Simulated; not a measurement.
# Two-dimensional semiconductors compared

In a very short channel light carriers are fast but leak by tunnelling from source to drain; heavy ones do the reverse. The yardstick is monolayer MoS2 (P-6m2). Channel length 5 nm, a square barrier of 0.4 eV, transport along x; k_BT = 0.02585 eV.

Methods, by column: gap, electron mass along x, electron mass along y, hole mass along x: HSE06, full bands of the free sheet, 300 K. Band-transport values of all rows: cell and atoms relaxed with PBE. The masses are transport averages over all occupied valleys. In SnSe2 and TiS2 the electrons sit in elongated valleys at M, whose average is isotropic by symmetry though each valley is not; there the velocity and tunnelling figures are rough one-mass estimates, and the lightest valley along x leaks more than they say.

Runs started from generated or typed cells of the structure named: monolayer SnSe2 (P-3m1); monolayer TiS2 (P-3m1); monolayer GeS (Pmn2₁); monolayer MoS2 (P-6m2). Spin–orbit coupling is left out unless named; no shift is given for monolayer SnSe2 (P-3m1), monolayer GeS (Pmn2₁), monolayer MoS2 (P-6m2).

Working rules: v = √(2k_BT/πm) = 0.538×10⁷ cm/s/√m; attenuation = 0.8686 × 5.123 nm⁻¹ × √(mφ) × L; anisotropy = m_y/m_x (over 1 adds states across the channel).

Monolayer SnSe2 (P-3m1) has gap 1.41 eV, electron mass along x 0.32 mₑ, electron mass along y 0.32 mₑ, hole mass along x 0.42 mₑ. That gives v = 0.538/√0.32 = 0.95 × 10⁷ cm/s; tunnelling attenuation: 0.8686 × 5.123 × √(0.32 × 0.4) × 5 = 8.0 decades; mass anisotropy: 0.32/0.32 = 1.00.

Monolayer GeS (Pmn2₁) has gap 2.48 eV, electron mass along x 0.55 mₑ, electron mass along y 0.24 mₑ, hole mass along x 1.1 mₑ. That gives v = 0.538/√0.55 = 0.73 × 10⁷ cm/s; tunnelling attenuation: 0.8686 × 5.123 × √(0.55 × 0.4) × 5 = 10.4 decades; mass anisotropy: 0.24/0.55 = 0.44. Here x is the short in-plane axis (3.64 Å) and y the long one (4.53 Å).

Monolayer MoS2 (P-6m2), the reference, has gap 2.13 eV, electron mass along x 0.41 mₑ, electron mass along y 0.41 mₑ, hole mass along x 0.68 mₑ. That gives v = 0.538/√0.41 = 0.84 × 10⁷ cm/s; tunnelling attenuation: 0.8686 × 5.123 × √(0.41 × 0.4) × 5 = 9.0 decades; mass anisotropy: 0.41/0.41 = 1.00.

Monolayer TiS2 (P-3m1) has gap 0.75 eV, electron mass along x 0.48 mₑ, electron mass along y 0.48 mₑ, hole mass along x 0.20 mₑ. By the same steps, injection velocity 0.78 × 10⁷ cm/s, tunnelling attenuation 9.7 decades, mass anisotropy 1.00.

Ranking by injection velocity, highest first: monolayer SnSe2 (P-3m1) (0.95 ± 0.057), monolayer MoS2 (P-6m2) (0.84 ± 0.050) ≈ monolayer TiS2 (P-3m1) (0.78 ± 0.047) ≈ monolayer GeS (Pmn2₁) (0.73 ± 0.044). The ± follows from allowances picked for this note (electron mass along x 12 %), carried to first order and added in quadrature; ≈ joins neighbours closer than their two ± added in quadrature. 1 of the 3 others clearly beat the reference on this figure.

Decision: monolayer SnSe2 (P-3m1) comes first by injection velocity along x. With the channel along y instead, GeS would come first, as its electrons are lightest there (0.24 mₑ). This holds for the figure and assumptions above, and the caveats below decide whether it survives in a device.

Gaps of free sheets are far larger in many-body theory, and substrates screen them again. Contacts, which limit most such devices, are not treated. Rows are free-standing perfect sheets; whether each has been made was not checked. The rows are a sample and no shortlist: familiar crystals first, some related and some not, whatever their agreement with measurement; tables with many equal figures were not kept. Limits of the draw: gap over 0.4 eV, mass under 3 mₑ. As a rule kept out of such tables: 4f compounds, open-shell compounds run without a Hubbard term, cells found unstable in the tests at hand, cells close to a higher symmetry, and runs set to a pressure or over 12 % in volume from the crystal's fullest run.
